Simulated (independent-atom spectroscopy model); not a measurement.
## X-ray reflectivity of TiN / GaN

Simulated: specular X-ray reflectivity by Parratt recursion with Névot-Croce roughness and Henke factors; no beam divergence or background; θ is the grazing angle of incidence, not 2θ. Photon energy 8047.8 eV; layers from the top.

```
layer  density (g/cm³)  thickness (nm)  roughness of its top (nm)
  TiN             4.82            8.77                       0.23
  GaN             6.15       substrate                       0.32
```

```
θ (°)  log₁₀ R
  0.1    -0.02
 0.15    -0.03
  0.2    -0.04
 0.25    -0.07
  0.3    -0.12
 0.35    -1.02
  0.4    -1.59
 0.45    -1.66
  0.5    -1.75
 0.55    -1.89
  0.6    -2.08
 0.65    -2.31
  0.7    -2.57
 0.75    -2.82
  0.8    -2.99
 0.85    -3.05
  0.9    -3.05
 0.95    -3.06
    1    -3.10
 1.05    -3.19
  1.1    -3.32
 1.15    -3.49
  1.2    -3.67
 1.25    -3.83
  1.3    -3.90
 1.35    -3.90
  1.4    -3.87
 1.45    -3.87
  1.5    -3.89
 1.55    -3.96
  1.6    -4.07
 1.65    -4.22
  1.7    -4.37
 1.75    -4.49
  1.8    -4.53
 1.85    -4.51
  1.9    -4.48
 1.95    -4.47
    2    -4.49
 2.05    -4.55
  2.1    -4.65
 2.15    -4.78
  2.2    -4.91
 2.25    -5.01
  2.3    -5.04
 2.35    -5.02
  2.4    -4.99
 2.45    -4.98
  2.5    -5.00
 2.55    -5.06
```

The reflectivity stays below one half from 0.35° on. Away from its ends the grid shows 3 minima deeper than 0.02 in log₁₀ R, and log₁₀ R is -5.1 at 2.55°.
